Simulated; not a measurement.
## One run on MnSe (I4/mmm): compressed by 2 % along z at fixed volume; collinear moments without spin–orbit coupling

Computed with an electronic-structure code, DFT, PBE, PAW with the program's default frozen-core files, scalar-relativistic.

Command: `dft run input.yaml --threads 3 --pin off --max-ram 6144MiB --backend cpu --events-out ev --progress --plain --runs-dir out`

```yaml
crystal:
  lattice:
    - [0.0, 2.7476149213, 2.6656]
    - [2.7476149213, 0.0, 2.6656]
    - [2.7476149213, 2.7476149213, 0.0]
  atoms:
    - { symbol: Mn, position: [0.0, 0.0, 0.0], spin: 4.0 }
    - { symbol: Se, position: [0.5, 0.5, 0.5] }
magnetization:
  spin_polarized: true
kpoints:
  mp_grid: { grid: [8, 8, 8] }
scf:
  occupations: { method: fermi_dirac, width: 0.1 }
  lower_state_search: "off"
hamiltonian:
  xc: pbe
  pseudopotentials: { kind: paw }
output:
  forces: true
  stress: true
  eigenvalues: true
```

Output:

```
Engine: dft
Pseudopotentials: kind: paw
Pseudopotential: Mn, paw, valence charge 15, recommended cutoff 420 eV (normal), Mn.paw
Pseudopotential: Se, paw, valence charge 16, recommended cutoff 420 eV (normal), Se.paw
Functional definition: PBE
  parameter kappa = 0.804
  parameter beta = 0.06672455060314922
  exchange = pbe_x(kappa = kappa, mu = beta*pi^2/3)
  correlation = pbe_c(beta = beta)
Crystal: 2 atoms, lattice volume = 40.247 Å³
Basis set: ecut = 420 eV, 797 PW (Γ), exchange–correlation on 54×54×54 points (8 copies of the dense FFT grid, shifted against one another)
Bands: 22, of which v1, the nominal top of the filled ones, is band 16 counted from 1 (15 counted from 0)
Symmetry: 16 space group operations
Space group: I4/mmm (ITA 139), of the structure as read, at distance tolerance 3.4e-5 Å
Magnetic group: BNS 139.531 (UNI 1191), of the structure as read, at distance tolerance 3.4e-5 Å
k-points: 59 of 512
Non-local potential: Mn, projectors of the file, l = 0: 3, l = 1: 2, l = 2: 3, l = 3: 1
Non-local potential: Se, projectors of the file, l = 0: 2, l = 1: 2, l = 2: 3, l = 3: 1
PAW form: soft (Blöchl's): semilocal exchange-correlation on the pseudo side does not see the compensation charge
PAW one-centre angular grid: Mn, 590 points (default); XC on 64 Gauss nodes
PAW one-centre angular grid: Se, 590 points (default); XC on 64 Gauss nodes
Initial density: superposition of atomic densities (chi_scale 0.1, normalization cell, long waves kept (reshape's long-wave potential 0.00 eV rms))
Starting moments: Σ|m| = 4 μB on 1 of 2 sites
Initial wavefunctions: pseudopotential atomic-orbital guess
Functional: x = pbe(κ = 0.804, μ = 0.2195149727645171), c = pbe(β = 0.06672455060314922)
SCF iter   1: F=—  HF=-9373.973214 eV  |F-HF|=—  |Δ(HF+E_count)|=         —  Δρ=2.80e-1 (↑1.08e-1 ↓2.80e-1)  dr2=6.72e1  dr2_m=3.27e0  M=1.828 μB ∫|m|=2.155 μB  β_m=0.30  ethr=3.10e-3  ⟨swp⟩=5.1  Hψ=10456  notcnv=0
preconditioner: auto → Kerker (q_TF=auto, 2.612 Å⁻¹)  [metal: Δε(μ)=0.015 eV  Ē_g=9.548 eV  σ=0.100 eV  W_gap=0.04  n_scr=14 (ndim 8)  ℏωp=21.1 eV  f_vac=0.000  D(μ)=4.06/eV (n_scr^D=58)]
spin=Collinear: Kerker preconditioning applied to the charge; magnetization (m = ρ↑ − ρ↓) channel mixes plain (no charge-response kernel on spin).
SCF iter   2: F=—  HF=-9369.135588 eV  |F-HF|=—  |Δ(HF+E_count)|=    4.84e0  Δρ=6.17e-2 (↑4.07e-2 ↓6.17e-2)  dr2=2.03e0  dr2_m=1.42e-1  M=4.503 μB ∫|m|=4.505 μB  β_m=0.30  ethr=3.10e-3  ⟨swp⟩=4.0  Hψ=7576  notcnv=0  defer=19
Mixer restart at iter 2: flushing history
[...]
SCF iter   6: F=—  HF=-9368.563624 eV  |F-HF|=—  |Δ(HF+E_count)|=   1.24e-3  Δρ=1.75e-3 (↑9.14e-4 ↓1.75e-3)  dr2=1.54e-3  dr2_m=1.29e-4  M=4.691 μB ∫|m|=4.695 μB  β_m=0.88  ethr=3.16e-5  ⟨swp⟩=1.8  Hψ=3296  notcnv=0  defer=3
SCF iter   7: F=—  HF=-9368.563633 eV  |F-HF|=—  |Δ(HF+E_count)|=   9.57e-6  Δρ=4.00e-4 (↑3.32e-4 ↓4.00e-4)  dr2=1.59e-4  dr2_m=1.46e-6  M=4.690 μB ∫|m|=4.694 μB  β_m=0.94  ethr=4.97e-6  ⟨swp⟩=1.7  Hψ=3040  notcnv=0  defer=3
SCF iter   8: F=—  HF=-9368.563665 eV  |F-HF|=—  |Δ(HF+E_count)|=   3.19e-5  Δρ=1.28e-4 (↑1.28e-4 ↓1.22e-4)  dr2=2.42e-5  dr2_m=2.48e-6  M=4.690 μB ∫|m|=4.695 μB  β_m=0.79  ethr=5.14e-7  ⟨swp⟩=2.0  Hψ=4112  notcnv=0  defer=3
SCF iter   9: F=—  HF=-9368.563653 eV  |F-HF|=—  |Δ(HF+E_count)|=   1.19e-5  Δρ=4.46e-5 (↑4.46e-5 ↓3.98e-5)  dr2=2.52e-6  dr2_m=7.55e-8  M=4.690 μB ∫|m|=4.695 μB  β_m=0.90  ethr=7.79e-8  ⟨swp⟩=2.0  Hψ=4114  notcnv=0  defer=3
SCF iter  10: F=—  HF=-9368.563654 eV  |F-HF|=—  |Δ(HF+E_count)|=   1.14e-6  Δρ=7.93e-6 (↑6.92e-6 ↓7.93e-6)  dr2=1.02e-7  dr2_m=2.81e-9  M=4.690 μB ∫|m|=4.695 μB  β_m=0.95  ethr=8.14e-9  ⟨swp⟩=2.0  Hψ=3369  notcnv=0  defer=3
SCF iter  11: F=-9368.563655 eV  HF=-9368.563655 eV  |F-HF|=3.18e-9  |Δ(HF+E_count)|=   6.49e-8  Δρ=3.40e-6 (↑1.59e-6 ↓3.40e-6)  dr2=1.14e-8  dr2_m=5.59e-10  M=4.690 μB ∫|m|=4.695 μB  ethr=3.23e-10  ⟨swp⟩=4.1  Hψ=9102  notcnv=0
SCF 1 converged in 11 iterations: F = -9368.563655 eV  dr2 = 1.14e-8
  greatest PAW one-centre occupation: 1.003 electrons in one spin orbital (limit 2), on the Mn atom at site 0 (counted from 0), in its partial waves of l = 1
SCF converged after 11 iterations
Magnetization: 4.6901 μB (17.8450 up, 13.1550 down)
Absolute magnetization: 4.6903 μB (∫|ρ↑−ρ↓|, with the PAW one-centre terms)
Spin contamination: 0.0386 ħ² per cell (⟨S²⟩ above its minimum at these occupations)
Per-site moments (μB) at R_I (Å): [(4.226134486075338, 1.09956), (0.10336734292892927, 1.09956)]
Free energy (F): -9368.563655 eV
Harris-Foulkes:  -9368.563655 eV  (|F-HF|=3.18e-9)
Internal energy: -9368.537562 eV  (E = F + TS)
E sigma→0 (E₀):  -9368.550608 eV
Entropy (-TS):   -0.026092 eV (-13.046 meV/atom)
Fermi energy:    11.165867 eV
--- Per-component energies (eV) ---
  E_band       = -648.305069
  E_kinetic    = 417.905867
  E_local      = -4407.139775  (includes V_loc(G=0)·N_el)
  E_nonlocal   = -343.096744
  E_hartree    = 2007.429902
  E_xc         = -215.055775
  E_vxc        = -239.901002  (∫ρ·V_xc dr)
  E_paw        = -3218.682887  (= ΣΔE_a)
  E_vpaw       = -90.929584  (= ΣTr[D̂ρ^β])
  E_aug_tail   = -0.000592  (compensation charges beyond the density's cutoff)
  E_ewald      = -3609.897559
  E_smearing   = -0.026092  (= −TS)
  E_closure    = -0.000000  (closes the sum)
  Σ components = -9368.563655   (vs F -9368.563655, Δ=0.00e0)
--- Forces (eV/Å), atoms counted from 1 ---
  atom   1  Mn     0.00000000     0.00000000     0.00000000
  atom   2  Se     0.00000000     0.00000000    -0.00000000
  max |Σ_I F_I| component: 4.58e-29 eV/Å
--- Stress (GPa, compression-positive) ---
       -2.183999       0.000000      -0.000000
        0.000000      -2.183999      -0.000000
       -0.000000      -0.000000       0.056072
  P = ⅓ Tr σ = -1.4373 GPa (-14.373 kbar)
--- Band table (eV; the first three rows and the last of 118) ---
  k-point 0 ↑: bands = ["-70.8534", "-39.6116", "-39.6116", "-39.5939", "-36.8011", "-36.7984", "-36.7936", "-36.7936", "-36.7925", "-3.3854", "7.7096", "7.7096", "7.7750", "7.8089", "7.8294", "9.5851", "9.7179", "9.7179", "12.2042", "19.4184", "19.4184", "19.5246"]
  k-point 1 ↑: bands = ["-70.8534", "-39.6120", "-39.6117", "-39.5943", "-36.8009", "-36.7983", "-36.7935", "-36.7935", "-36.7925", "-3.2464", "7.4367", "7.4994", "7.5050", "7.7875", "7.8167", "8.7826", "10.0277", "10.0553", "13.3157", "18.2233", "19.0223", "19.3356"]
  k-point 2 ↑: bands = ["-70.8533", "-39.6132", "-39.6122", "-39.5953", "-36.8005", "-36.7980", "-36.7934", "-36.7934", "-36.7924", "-2.8734", "6.1611", "6.9885", "7.0106", "7.9289", "7.9394", "8.3833", "10.6804", "10.7488", "14.2657", "17.5643", "17.6841", "18.1487"]
  k-point 58 ↓: bands = ["-66.2656", "-36.7792", "-36.7725", "-36.7723", "-36.7723", "-36.7693", "-35.1135", "-35.1017", "-35.1017", "-1.8461", "5.8319", "8.1204", "8.1204", "10.4783", "11.8698", "12.4276", "12.4329", "12.4329", "12.9375", "17.5375", "22.0634", "23.3530"]
```

Site moments (μB): Mn1 4.23, Se2 0.10. Cell moment 4.69 μB.

The magnetic group in the log treats spin as a scalar label, without spin–orbit coupling.

The runs typed with the search for lower states off end where their start leads.

It took 3.4 s on 3 threads of Arm Neoverse V1, with other jobs on the host, peak memory 0.38 GiB.
